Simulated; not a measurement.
A scan (energy against volume; even scaling of the relaxed cell, symmetry kept) gave these values. All values below come from r2SCAN (plane waves to 500 eV, PAW, scalar-relativistic).

The bulk modulus B₀ (third-order Birch-Murnaghan fit) is 21.8 GPa. The pressure derivative B₀′ (fit) is 4.5 and the equilibrium volume of the fit is 28.51 Å³/atom.

Of these crystals, all scanned alike, which one is it?
(A) GaAs (zinc blende)
(B) SnTe (rock salt)
(C) K₃AuO (anti-perovskite)
(D) hypothetical TaGe₂ (fluorite)

C, K₃AuO (anti-perovskite). The others have, for the bulk modulus: TaGe2 108 GPa, SnTe 44.1 GPa, GaAs 72.2 GPa

All were relaxed with their symmetry unable to fall. K3AuO is run without spin polarisation and with no Hubbard U. Spin-orbit coupling is left out. TaGe2 is run without spin polarisation. TaGe2 was placed on the fluorite prototype; in this space group it isn't among the measured cells at hand, so it is a hypothetical phase, unless it forms under other conditions.

(A scan under strain: stresses follow from slopes of the energy per volume, elastic moduli from its curvatures.)
